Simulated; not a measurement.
Input:

Input:
```yaml
crystal:
  lattice:
    - [0.0, 2.79, 2.79]
    - [2.79, 0.0, 2.79]
    - [2.79, 2.79, 0.0]
  atoms:
    - { symbol: Ca, position: [0.0, 0.0, 0.0] }
kpoints:
  mp_grid: { grid: [10, 10, 10] }
basis: { xc_grid: 2 }
hamiltonian:
  xc: lda
  pseudopotentials: { paw: { folder: ./paw }, kind: paw }
scf:
  occupations: { method: gaussian, width: 0.1 }
relax:
  f_tol: 0.02
  max_steps: 150
  cell: {}
output: { eigenvalues: true }
```

Output (shortened):

```
Pseudopotential: Ca, paw, valence charge 10
Functional definition: SPW92
Crystal: 1 atoms, lattice volume = 43.435 Å³
Basis set: ecut = 420 eV, 869 PW (Γ), exchange–correlation on 54×54×54 points (8 copies of the dense FFT grid, shifted against one another)
Bands: 9, of which v1, the nominal top of the filled ones, is band 5 counted from 1 (4 counted from 0)
Symmetry: 48 space group operations
Space group: Fm-3m (ITA 225), of the structure as read, at distance tolerance 3.5e-5 Å
k-points: 47 of 1000
SCF iter   1: F=—  HF=-1772.569900 eV  |F-HF|=—  |Δ(HF+E_count)|=         —  Δρ=5.02e-3  dr2=1.04e-2  ethr=3.10e-3  ⟨swp⟩=5.5  Hψ=3349  notcnv=0
preconditioner: auto → none
SCF iter   2: F=—  HF=-1772.570253 eV  |F-HF|=—  |Δ(HF+E_count)|=   3.53e-4  Δρ=3.29e-3  dr2=4.93e-3  ethr=1.04e-4  ⟨swp⟩=1.0  Hψ=799  notcnv=0
SCF iter   3: F=—  HF=-1772.571236 eV  |F-HF|=—  |Δ(HF+E_count)|=   9.83e-4  Δρ=5.19e-4  dr2=1.33e-4  ethr=4.93e-5  ⟨swp⟩=1.0  Hψ=423  notcnv=0
SCF iter   4: F=—  HF=-1772.571210 eV  |F-HF|=—  |Δ(HF+E_count)|=   2.56e-5  Δρ=8.49e-5  dr2=3.66e-6  ethr=1.33e-6  ⟨swp⟩=2.0  Hψ=647  notcnv=0
SCF iter   5: F=—  HF=-1772.571207 eV  |F-HF|=—  |Δ(HF+E_count)|=   3.09e-6  Δρ=8.52e-6  dr2=2.01e-8  ethr=1.00e-9  ⟨swp⟩=4.0  Hψ=2637  notcnv=0
SCF iter   6: F=-1772.571207 eV  HF=-1772.571207 eV  |F-HF|=3.03e-10  |Δ(HF+E_count)|=   6.12e-9  Δρ=1.02e-6  dr2=4.57e-10  ethr=2.01e-10  ⟨swp⟩=2.0  Hψ=1298  notcnv=0
SCF 1 converged in 6 iterations: F = -1772.571207 eV  dr2 = 4.57e-10
relax step   1: F+E_penalty+E_count = -1772.57120732 eV  Δ(F+E_penalty+E_count) = +0.000e0 eV  max|allowed force component| = 0.000e0 eV/Å  Δτ_max = 0.0000 Å  P = -2.078 GPa  Ω = 43.435 Å³  (6 SCF iters, dr2 threshold 1.00e-7 eV, accepted)
Crystal: 1 atoms, lattice volume = 41.158 Å³
Basis set: ecut = 420 eV, 821 PW (Γ), exchange–correlation on 54×54×54 points (8 copies of the dense FFT grid, shifted against one another)
iter 1 solved again at ethr=2.13e-6 eV; its pass at ethr=3.10e-3 eV (dr2=2.13e-4 eV) is discarded
SCF iter   1: F=—  HF=-1772.595788 eV  |F-HF|=—  |Δ(HF+E_count)|=         —  Δρ=6.58e-4  dr2=2.23e-4  ethr=2.13e-6  ⟨swp⟩=2.1  Hψ=3745  notcnv=0
preconditioner: auto → none
SCF iter   2: F=—  HF=-1772.595779 eV  |F-HF|=—  |Δ(HF+E_count)|=   8.91e-6  Δρ=3.48e-4  dr2=5.03e-5  ethr=2.13e-6  ⟨swp⟩=1.5  Hψ=468  notcnv=0
SCF iter   3: F=—  HF=-1772.595783 eV  |F-HF|=—  |Δ(HF+E_count)|=   4.21e-6  Δρ=6.15e-5  dr2=1.46e-6  ethr=5.03e-7  ⟨swp⟩=1.0  Hψ=423  notcnv=0
SCF iter   4: F=-1772.595783 eV  HF=-1772.595783 eV  |F-HF|=1.83e-9  |Δ(HF+E_count)|=   4.41e-7  Δρ=8.13e-6  dr2=8.22e-9  ethr=1.00e-9  ⟨swp⟩=2.9  Hψ=1755  notcnv=0
SCF 2 converged in 4 iterations: F = -1772.595783 eV  dr2 = 8.22e-9
relax step   2: F+E_penalty+E_count = -1772.59578265 eV  Δ(F+E_penalty+E_count) = -2.458e-2 eV  max|allowed force component| = 0.000e0 eV/Å  Δτ_max = 0.0000 Å  P = -1.343 GPa  Ω = 41.158 Å³  energy of the carried Pulay correction = +5.099e-5 eV  (4 SCF iters, …
Crystal: 1 atoms, lattice volume = 37.562 Å³
Basis set: ecut = 420 eV, 725 PW (Γ), exchange–correlation on 54×54×54 points (8 copies of the dense FFT grid, shifted against one another)
iter 1 solved again at ethr=7.57e-6 eV; its pass at ethr=3.10e-3 eV (dr2=7.57e-4 eV) is discarded
SCF iter   1: F=—  HF=-1772.609376 eV  |F-HF|=—  |Δ(HF+E_count)|=         —  Δρ=1.31e-3  dr2=7.45e-4  ethr=7.57e-6  ⟨swp⟩=1.5  Hψ=3875  notcnv=0
preconditioner: auto → none
SCF iter   2: F=—  HF=-1772.609355 eV  |F-HF|=—  |Δ(HF+E_count)|=   2.09e-5  Δρ=6.88e-4  dr2=1.73e-4  ethr=7.45e-6  ⟨swp⟩=1.3  Hψ=437  notcnv=0
SCF iter   3: F=—  HF=-1772.609369 eV  |F-HF|=—  |Δ(HF+E_count)|=   1.37e-5  Δρ=1.20e-4  dr2=4.83e-6  ethr=1.73e-6  ⟨swp⟩=1.0  Hψ=423  notcnv=0
SCF iter   4: F=—  HF=-1772.609368 eV  |F-HF|=—  |Δ(HF+E_count)|=   3.23e-7  Δρ=1.58e-5  dr2=2.36e-8  ethr=1.00e-9  ⟨swp⟩=4.0  Hψ=2517  notcnv=0
SCF iter   5: F=-1772.609368 eV  HF=-1772.609368 eV  |F-HF|=7.69e-11  |Δ(HF+E_count)|=   1.60e-9  Δρ=8.61e-7  dr2=1.79e-10  ethr=2.36e-10  ⟨swp⟩=2.4  Hψ=1296  notcnv=0
SCF 3 converged in 5 iterations: F = -1772.609368 eV  dr2 = 1.79e-10
relax step   3: F+E_penalty+E_count = -1772.60936819 eV  Δ(F+E_penalty+E_count) = -1.359e-2 eV  max|allowed force component| = 0.000e0 eV/Å  Δτ_max = 0.0000 Å  P = +0.236 GPa  Ω = 37.562 Å³  energy of the carried Pulay correction = +1.374e-4 eV  (5 SCF iters, …
Crystal: 1 atoms, lattice volume = 38.059 Å³
iter 1 solved again at ethr=1.97e-7 eV; its pass at ethr=3.10e-3 eV (dr2=1.97e-5 eV) is discarded
SCF iter   1: F=—  HF=-1772.609691 eV  |F-HF|=—  |Δ(HF+E_count)|=         —  Δρ=2.02e-4  dr2=1.79e-5  ethr=1.97e-7  ⟨swp⟩=2.1  Hψ=3589  notcnv=0
preconditioner: auto → none
SCF iter   2: F=—  HF=-1772.609690 eV  |F-HF|=—  |Δ(HF+E_count)|=   7.87e-8  Δρ=1.06e-4  dr2=4.27e-6  ethr=1.79e-7  ⟨swp⟩=1.0  Hψ=423  notcnv=0
SCF iter   3: F=-1772.609691 eV  HF=-1772.609691 eV  |F-HF|=6.87e-8  |Δ(HF+E_count)|=   3.87e-7  Δρ=1.63e-5  dr2=8.83e-8  ethr=1.00e-9  ⟨swp⟩=3.1  Hψ=1518  notcnv=0
SCF 4 converged in 3 iterations: F = -1772.609691 eV  dr2 = 8.83e-8
relax step   4: F+E_penalty+E_count = -1772.60969081 eV  Δ(F+E_penalty+E_count) = -3.226e-4 eV  max|allowed force component| = 0.000e0 eV/Å  Δτ_max = 0.0000 Å  P = -0.018 GPa  Ω = 38.059 Å³  energy of the carried Pulay correction = +1.250e-4 eV  (3 SCF iters, …
Crystal: 1 atoms, lattice volume = 38.059 Å³
iter 1 solved again at ethr=1.86e-8 eV; its pass at ethr=3.10e-3 eV (dr2=1.86e-6 eV) is discarded
SCF iter   1: F=—  HF=-1772.609570 eV  |F-HF|=—  |Δ(HF+E_count)|=         —  Δρ=1.06e-4  dr2=6.41e-7  ethr=1.86e-8  ⟨swp⟩=3.1  Hψ=4791  notcnv=0
preconditioner: auto → none
SCF iter   2: F=—  HF=-1772.609570 eV  |F-HF|=—  |Δ(HF+E_count)|=   2.52e-8  Δρ=4.98e-5  dr2=1.13e-7  ethr=6.41e-9  ⟨swp⟩=2.0  Hψ=646  notcnv=0
SCF iter   3: F=—  HF=-1772.609570 eV  |F-HF|=—  |Δ(HF+E_count)|=   1.22e-8  Δρ=7.37e-6  dr2=2.96e-9  ethr=1.13e-9  ⟨swp⟩=1.0  Hψ=423  notcnv=0
SCF iter   4: F=—  HF=-1772.609570 eV  |F-HF|=—  |Δ(HF+E_count)|=  1.18e-11  Δρ=6.04e-7  dr2=4.00e-11  ethr=2.96e-11  ⟨swp⟩=2.7  Hψ=659  notcnv=0
SCF iter   5: F=-1772.609570 eV  HF=-1772.609570 eV  |F-HF|=4.55e-13  |Δ(HF+E_count)|=  7.96e-12  Δρ=5.32e-8  dr2=3.53e-13  ethr=1.00e-12  ⟨swp⟩=4.9  Hψ=1396  notcnv=0
SCF 5 converged in 5 iterations: F = -1772.609570 eV  dr2 = 3.53e-13
relax step   5: F+E_penalty+E_count = -1772.60956971 eV  Δ(F+E_penalty+E_count) = +1.211e-4 eV  max|allowed force component| = 0.000e0 eV/Å  Δτ_max = 0.0000 Å  P = -0.018 GPa  Ω = 38.059 Å³  stress off target by 1.76e-2 GPa  SCF on the basis re-selected at …
basis re-selected at this cell: Δ(F+E_penalty+E_count) = +1.211e-4 eV, ΔP = +0.000 GPa vs the last step
SCF converged after 5 iterations
Stability not checked: this state was not tested for a lower state beside it, because too few of the mixer's solves of this state at the end of the SCF gave a …
Free energy (F): -1772.609570 eV
Harris-Foulkes:  -1772.609570 eV  (|F-HF|=4.55e-13)
Internal energy: -1772.601253 eV  (E = F + TS)
E sigma→0 (E₀):  -1772.605411 eV
Entropy (-TS):   -0.008317 eV (-8.317 meV/atom)
Fermi energy:    5.528391 eV
--- Per-component energies (eV) ---
  E_band       = -166.491576
  E_kinetic    = 252.134141
  E_local      = -822.567752  (includes V_loc(G=0)·N_el)
  E_nonlocal   = 93.681474
  E_hartree    = 269.970941
  E_xc         = -124.876456
  E_vxc        = -156.179153  (∫ρ·V_xc dr)
  E_paw        = -823.007275  (= ΣΔE_a)
  E_vpaw       = -73.502149  (= ΣTr[D̂ρ^β])
  E_aug_tail   = -0.000003  (compensation charges beyond the density's cutoff)
  E_ewald      = -618.219488
  E_core_change = 0.283166  (= ΣΔE_core)
  E_smearing   = -0.008317  (= −TS)
  E_closure    =  0.000000  (closes the sum)
  Σ components = -1772.609570   (vs F -1772.609570, Δ=0.00e0)
  [band-id]    e_kinetic+e_local+e_nonlocal+2·e_hartree+e_vxc+e_vpaw+e_augmentation_tail = -166.491559   (vs E_band -166.491576, Δ=1.61e-5)
--- Forces (eV/Å), atoms counted from 1 ---
  atom   1  Ca     0.00000000     0.00000000     0.00000000
  max |Σ_I F_I| component: 0.0 eV/Å
--- Stress (GPa, compression-positive) ---
       -0.017646       0.000000       0.000000
        0.000000      -0.017646       0.000000
        0.000000       0.000000      -0.017646
  P = ⅓ Tr σ = -0.0176 GPa (-0.176 kbar)
--- Band table (eV; the first three rows and the last of 47) ---
  k-point 0: bands = ["-35.9332", "-17.0691", "-17.0691", "-17.0691", "1.2953", "7.8408", "7.8408", "7.8408", "9.0419"]
  k-point 1: bands = ["-35.9310", "-17.0894", "-17.0718", "-17.0718", "1.4820", "7.6481", "7.9111", "7.9111", "8.9827"]
  k-point 2: bands = ["-35.9252", "-17.1421", "-17.0789", "-17.0789", "2.0200", "7.1771", "8.0115", "8.0115", "8.9567"]
  k-point 46: bands = ["-35.9023", "-17.2232", "-17.1860", "-17.1462", "5.5196", "6.1029", "6.3261", "8.3687", "10.0268"]
--- Relaxed structure (4 steps of the walk, 4 accepted, 1 SCFs on fresh bases) ---
  F+E_penalty+E_count = -1772.60956971 eV   max|allowed force component| = 0.000e0 eV/Å   (the final SCF, on the basis selected at the relaxed cell)
  cell:  # Å, volume = 38.0589 Å³
    - [0.0, 2.669779491047082, 2.669779491047082]
    - [2.669779491047082, 0.0, 2.669779491047082]
    - [2.669779491047082, 2.669779491047082, 0.0]
  atoms:
    - { symbol: Ca, position: [0.0, 0.0, 0.0] }
```

Cost: about 5 core-seconds (a rough figure) on shared cores.

The LDA relaxation kept the symmetry of its start.

Potentials: the earlier of the program's two PAW sets. The files were generated under PBE; for other functionals the program regenerates the frozen cores, and for LDA and PBEsol the local potential too.

The program is a plane-wave DFT code.
